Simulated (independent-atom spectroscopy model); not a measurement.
X-ray reflectivity of TaN / Fe / SrTiO₃

Calculated: specular X-ray reflectivity by Parratt recursion with Névot-Croce roughness and Henke factors; no beam divergence or background; θ is the grazing angle of incidence, not 2θ. Photon energy 6930.3 eV; layers from the top.

| layer | density (g/cm³) | thickness (nm) | roughness of its top (nm) |
| --- | --- | --- | --- |
| TaN | 12.32 | 1.83 | 0.61 |
| Fe | 7.79 | 31.7 | 0.2 |
| SrTiO₃ | 5.12 | substrate | 0.12 |

(θ (°), log₁₀ R): (0.080, -0.01), (0.110, -0.02), (0.140, -0.02), (0.170, -0.03), (0.200, -0.03), (0.230, -0.04), (0.260, -0.04), (0.290, -0.05), (0.320, -0.06), (0.350, -0.07), (0.380, -0.09), (0.410, -0.13), (0.440, -0.55), (0.470, -0.64), (0.500, -0.99), (0.530, -1.22), (0.560, -1.07), (0.590, -1.33), (0.620, -1.63), (0.650, -1.46), (0.680, -1.46), (0.710, -1.73), (0.740, -1.92), (0.770, -1.77), (0.800, -1.75), (0.830, -1.93), (0.860, -2.17), (0.890, -2.10), (0.920, -2.00), (0.950, -2.08), (0.980, -2.31), (1.010, -2.41), (1.040, -2.29), (1.070, -2.25), (1.100, -2.39), (1.130, -2.61), (1.160, -2.63), (1.190, -2.50), (1.220, -2.50), (1.250, -2.66), (1.280, -2.87), (1.310, -2.85), (1.340, -2.73), (1.370, -2.75), (1.400, -2.92), (1.430, -3.13), (1.460, -3.09), (1.490, -2.97), (1.520, -2.99), (1.550, -3.18)

The reflectivity stays below one half from 0.44° on. Away from its ends the grid shows 8 minima deeper than 0.02 in log₁₀ R, and log₁₀ R is -3.2 at 1.55°.
